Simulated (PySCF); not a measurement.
A hypothetical molecule has these computed properties, at a geometry that is not an energy minimum:

```
Quantity                                                                                               Value
------------------------------------------------------------------------------------------------  ----------
dipole moment (ωB97X/def2-TZVPD, PySCF; gas phase, geometry B3LYP-D3(BJ)/def2-TZVP)                   1.56 D
mean static polarisability (ωB97X/def2-TZVPD, PySCF; gas phase, geometry B3LYP-D3(BJ)/def2-TZVP)  65.6 bohr³
orbital gap (PBE/def2-TZVPD, PySCF; gas phase, geometry B3LYP-D3(BJ)/def2-TZVP)                      2.05 eV
highest occupied level (PBE/def2-TZVPD, PySCF; gas phase, geometry B3LYP-D3(BJ)/def2-TZVP)          -6.67 eV
highest occupied level (ωB97X/def2-TZVPD, PySCF; gas phase, geometry B3LYP-D3(BJ)/def2-TZVP)       -10.27 eV
orbital gap (ωB97X/def2-TZVPD, PySCF; gas phase, geometry B3LYP-D3(BJ)/def2-TZVP)                    8.75 eV
mean static polarisability (PBE/def2-TZVPD, PySCF; gas phase, geometry B3LYP-D3(BJ)/def2-TZVP)    68.6 bohr³
dipole moment (PBE/def2-TZVPD, PySCF; gas phase, geometry B3LYP-D3(BJ)/def2-TZVP)                     1.09 D
```

### Question
Identify it.
(A) H5ClW (SMILES [Cl][WH5])
(B) AuCl (SMILES [Cl][Au])
(C) O3W (SMILES [O]=[W](=[O])=[O])
(D) HO3W+ (SMILES [O]=[W+](=[O])[OH])

### Answer
A, H5ClW (SMILES [Cl][WH5]). The others differ: AuCl (SMILES [Cl][Au]) has dipole moment 3.33 D (PBE/def2-TZVPD, PySCF; gas phase, geometry B3LYP-D3(BJ)/def2-TZVPD) and mean static polarisability 47.1 bohr³ (PBE/def2-TZVPD, PySCF; gas phase, geometry B3LYP-D3(BJ)/def2-TZVPD); HO3W+ (SMILES [O]=[W+](=[O])[OH]) has highest occupied level -13.76 eV (PBE/def2-TZVPD, PySCF; gas phase, geometry PBE0-D3(BJ)/def2-SVP) and orbital gap 2.50 eV (PBE/def2-TZVPD, PySCF; gas phase, geometry PBE0-D3(BJ)/def2-SVP); O3W (SMILES [O]=[W](=[O])=[O]) in a planar geometry that is not an energy minimum has dipole moment 0.00 D (PBE/def2-TZVPD, PySCF; gas phase, geometry PBE-D3(BJ)/def2-TZVP) and orbital gap 0.97 eV (PBE/def2-TZVPD, PySCF; gas phase, geometry PBE-D3(BJ)/def2-TZVP).
